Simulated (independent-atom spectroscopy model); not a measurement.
## H₇NF₄: microprobe k-ratios

Material: H₇NF₄, density 1.627 g/cm³ (from a DFT-relaxed cell). Simulated microprobe data: single-scattering Monte Carlo (8000 tracks, Dirac elastic cross sections, Joy-Luo stopping), k-ratios against notional pure-element standards, absorption on the way out, no fluorescence or Coster-Kronig feeding. H to Be give no line. Absorption of lines under 1 keV comes from tables that are poor there, so their k-ratios are uncertain by tens of per cent; lines near an edge of the matrix are ill-defined too.

Beam 10 keV at normal incidence, take-off angle 40°.

| line | mass share (%) | k-ratio | k / mass fraction | escaping fraction | mean depth (nm) |
| --- | --- | --- | --- | --- | --- |
| N Kα | 14.4 | 0.117 | 0.81 | 0.64 | 620 |
| F Kα | 78.3 | 0.595 | 0.76 | 0.75 | 600 |

Run: 0.24 s of CPU time on 1 thread of Intel(R) Xeon(R) Processor @ 2.60GHz (shared host), peak memory 0.87 GiB. The time includes the standards where they had not yet been cached.
